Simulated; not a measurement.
Question: SiNi2 in space group Pnma (No. 62; Si on 4c, Ni on 4c, Ni on 4c) is relaxed with plane-wave PAW PBE. What lattice parameters of the conventional cell result?

Answer: a = 5.030 Å, b = 3.729 Å, c = 7.070 Å.

Question: Give the free coordinates with the occupied sites.

Answer: In one choice of origin and axes:

```csv
atom,site,symmetry,x,y,z
Si,4c,.m.,0.2134,0.7500,0.1147
Ni,4c,.m.,0.4595,0.2500,0.2964
Ni,4c,.m.,0.1691,0.7500,0.4397
```

Question: Is it a metal or does it have a gap at this level?

Answer: No gap at this level.

Symmetry was held in the PBE relaxation. No spin polarisation was allowed.

Potentials: the earlier of the program's two PAW sets.
